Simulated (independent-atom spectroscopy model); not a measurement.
**Dy₅BiAu₂: electron backscattering and penetration**

Material: Dy₅BiAu₂, density 10.947 g/cm³ (from a DFT-relaxed cell). Monte Carlo simulation with 6000 electron tracks, free-atom Dirac elastic cross sections and the Joy-Luo stopping power; no straggling, secondaries or channelling.

Beam tilt 70° from the normal.

| beam (keV) | backscatter coefficient | mean exit energy / beam energy | depth holding 99 % of tracks (nm) | median deposition depth (nm) | radius holding 90 % of exits (nm) |
| --- | --- | --- | --- | --- | --- |
| 10 | 0.68 | 0.84 | 280 | 67 | 150 |
| 30 | 0.71 | 0.86 | 1500 | 380 | 790 |
| 50 | 0.69 | 0.87 | 3400 | 940 | 1700 |

Run: 1.6 s of CPU time on 1 thread of Intel(R) Xeon(R) Processor @ 2.60GHz (shared host), peak memory 0.87 GiB.
